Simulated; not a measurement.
A scan (energy over volume and axial ratio; atoms clamped) gave these values. Level of theory: PBEsol (plane waves to 420 eV, PAW, scalar-relativistic).

The modulus against c/a change at fixed volume, (3/4V)·∂²E/∂(ln c/a)² (fit, atoms clamped) is 70 GPa.

Question: Of these crystals, all scanned alike, which one is it?
A. NbP (NbAs type, space group I4_1md)
B. Li₃N (Li3N type, space group P6/mmm)
C. CoPdO₂ (delafossite type, space group R-3m)
D. Se (trigonal-Se type, space group P3_121)

Answer: B, Li₃N (Li3N type, space group P6/mmm). The others have, for the modulus against c/a change at fixed volume, (3/4V)·∂²E/∂(ln c/a)²: NbP 107 GPa, Se 23 GPa, CoPdO2 190 GPa

All were relaxed with their symmetry unable to fall. At this level the bands of NbP touch or barely overlap. CoPdO2 is run without spin polarisation and with no Hubbard U. NbP is run without spin polarisation.

(Under strain, the slope of the energy per volume gives the stress and its curvature an elastic modulus.)
